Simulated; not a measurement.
MoPd:
```yaml
crystal:
  lattice:
    - [0.00000, 2.57272, 2.57272]
    - [2.57272, 0.00000, 2.57272]
    - [2.57272, 2.57272, 0.00000]
  atoms:
    - { symbol: Pd, position: [0.00000, 0.00000, 0.00000] }
    - { symbol: Mo, position: [0.50000, 0.50000, 0.50000] }
```

Relaxed with PBEsol. Special points in fractions of this cell's reciprocal vectors: Γ (0.000, 0.000, 0.000); X (0.500, 0.000, 0.500); U (0.625, 0.250, 0.625); K (0.375, 0.375, 0.750); L (0.500, 0.500, 0.500); W (0.500, 0.250, 0.750).

**Question.** List the band energies nearest the Fermi level at these points for the unnamed program at the PBEsol with spin–orbit coupling level (PAW).

**Answer.** In eV from the Fermi level; about four levels below and three above (degenerate sets whole), none deeper than 8.9 eV; points with the same levels are listed once.

| k | below | above |
|---|---|---|
| Γ | -5.12 -5.12 -5.12 -5.12 -4.95 -4.95 | 1.10 1.10 1.10 1.10 |
| X | -2.87 -2.87 -0.52 -0.52 | 0.70 0.70 0.80 0.80 |
| U | -3.17 -3.17 -0.71 -0.71 | 0.12 0.12 0.48 0.48 |
| L | -1.62 -1.62 -0.48 -0.48 | 0.25 0.25 0.33 0.33 |
| W | -0.10 -0.10 -0.08 -0.08 | 0.73 0.73 3.26 3.26 |

Space group Fm-3m (rock salt). The start of the workflow was typed in or built on a structure type; neither database checked (COD, Materials Project) lists it. Whether it is the stable phase at ambient conditions was not checked. The cell was relaxed with PBEsol under the symmetry of its start. At this level the phase is mechanically unstable. No spin polarisation was allowed. Its formation energy is positive at this level, so the cell may be metastable or incomplete.

Potentials: the earlier of the program's two PAW sets. The files were generated under PBE; for other functionals the program regenerates the frozen cores, and for LDA and PBEsol the local potential too.
